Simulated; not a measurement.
GaN in space group P-6m2 (No. 187; Ga on 1a, N on 1f), PBEsol (plane waves, PAW), all energies at zero smearing, with the estimated change up to a 700 eV cutoff added, with one set of potentials and settings (totals compare only within such a set). Cell of 2 atoms (1 Ga, 1 N): -4121.016 eV.

```
element             reference phase  E (eV/atom)
-------  --------------------------  -----------
Ga        Cmce, 4 atoms in the cell   -3743.2031
N        P2_13, 8 atoms in the cell    -378.4882
```

Formation energy per atom, worked out: (-4121.016 − 1×(-3743.2031) − 1×(-378.4882))/2 = 0.338 eV/atom (33 kJ per mol of atoms), at 0 K, without zero-point energy or fitted corrections.

The cell is a constructed one: a structure type filled with these elements; neither database checked (COD, Materials Project) lists it. It is not the phase usual at ambient conditions (space group No. 186, 216). The PBEsol relaxation kept the symmetry of its start. At this level the phase is dynamically unstable (imaginary phonons). The references are the lowest solids computed at this level, not always the standard phases (solids in place of the gases).

Potentials: the later of the program's two PAW sets.
